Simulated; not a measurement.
MnO2 in space group Pnma (No. 62; Mn on 4c, O on 4c, O on 4c) at seven volumes, PBEsol in a plane-wave PAW code, shape and atoms relaxed at each. One row is withheld.

| V (Å³/atom) | P (GPa) | gap on the k-mesh (eV) |
|---|---|---|
| 8.877 | 13.18 | 0.60 |
| 9.170 | ? | ? |
| 9.462 | 3.80 | 0.62 |
| 9.755 | 0.00 | 0.63 |
| 10.047 | -3.60 | 0.66 |
| 10.340 | -6.86 | 0.67 |
| 10.633 | -9.76 | 0.68 |

Q: Fit the shown pressures and predict the withheld one.

A: P = (3/2)B₀(x^(7/2) − x^(5/2))[1 + (3/4)(B′ − 4)(x − 1)] with x = (V₀/V)^(2/3). Least squares on the six rows gives V₀ = 9.749 Å³/atom, B₀ = 126 GPa, B′ = 2.49. At V = 9.170, x = 1.0417 and P = 8.31 GPa. The run itself gave 8.07 GPa.

Q: Do the same for the gap.

A: A parabola in y = ln(V/V₀) gives E_g = 0.64 + (0.5)y + (1)y² eV; at y = -0.0612 that is 0.61 eV. The run gave 0.61 eV.

The workflow started from a Materials Project entry (that database holds measured and hypothetical structures alike); the Crystallography Open Database files this formula in space group No. 62, but the cells were not matched. It is not the phase usual at ambient conditions (space group No. 136). The cell was relaxed with PBEsol under the symmetry of its start, as lowered by the spin order; whether a distortion lowers the energy is not shown. Spin order of the final state: antiferromagnetic, chosen from 4 collinear starts compared on coarse meshes (ties went to the first, and starts can fall back to one state), not a proven ground state. No Hubbard U is applied.

Potentials: the later of the program's two PAW sets.
